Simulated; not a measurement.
Phonons of a relaxed structure of ZnSe by density-functional perturbation theory (low response-accuracy setting, no LO–TO term) at Γ and zone-boundary points with q components 0 or ½ of the primitive reciprocal vectors. Method: PBE (plane waves to 420 eV, PAW, scalar-relativistic). Γ-centred k-mesh 10×10×10, Fermi–Dirac smearing 0.05 eV. The values are rounded to 5 cm⁻¹; in metals and narrow-gap cells they move by 10 % and more with mesh and smearing.

```
CELL_PARAMETERS angstrom
      0.00000     2.86650     2.86650
      2.86650     0.00000     2.86650
      2.86650     2.86650     0.00000
ATOMIC_POSITIONS crystal
  Se 0.75000 0.75000 0.75000
  Zn 0.00000 0.00000 0.00000
```

Space group F-43m (No. 216), zinc blende type.

Problem. Is this structure dynamically stable at those wavevectors?

Solution. No instability shows at these points (nothing beyond 15i cm⁻¹, the threshold used here). Other wavevectors were not sampled, so this does not prove stability.

Problem. Give the phonon wavenumbers.

Solution. 
```tsv
q	wavenumbers (cm⁻¹; i marks imaginary)
Γ	0 (×3), 195 (×3)
L (½, 0, 0)	55 (×2), 165, 195 (×2), 200
X (½, ½, 0)	70 (×2), 185, 190, 200 (×2)
```

No spin polarisation in the result.
